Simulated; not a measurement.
Na2S (anti-fluorite, Fm-3m) under volume change, HSE06 in a plane-wave PAW code, scaled uniformly.

```
V (Å³/atom)  E − E(relaxed) (meV/atom)     P (GPa)  gap on the k-mesh (eV)
-----------  -------------------------  ----------  ----------------------
21.046                      (withheld)  (withheld)              (withheld)
21.740                             8.7        2.12                    3.74
22.434                      (withheld)  (withheld)              (withheld)
23.127                             0.0        0.00                    3.51
23.821                             1.9       -0.83                    3.40
24.515                             7.0       -1.55                    3.30
25.209                            15.1       -2.15                    3.20
```

### Question
What belongs in the gaps?

### Answer

- 22.434, E − E(relaxed) (meV/atom): 2.1
- 22.434, P (GPa): 0.98
- 22.434, gap on the k-mesh (eV): 3.62
- 21.046, E − E(relaxed) (meV/atom): 20.7
- 21.046, P (GPa): 3.47
- 21.046, gap on the k-mesh (eV): 3.87

### Question
What does a third-order Birch–Murnaghan fit give for V₀, B₀ and B′?

### Answer
V₀ = 23.13 Å³/atom, B₀ = 30.0 GPa, B′ = 4.3.

### Question
How does the gap respond to pressure near equilibrium?

### Answer
dE_g/d ln V ≈ -3.7 eV, so dE_g/dP = −(dE_g/d ln V)/B₀ ≈ 120 meV/GPa (for the gap sampled on this mesh).

Symmetry was held in the HSE06 relaxation.

Potentials: the later of the program's two PAW sets.
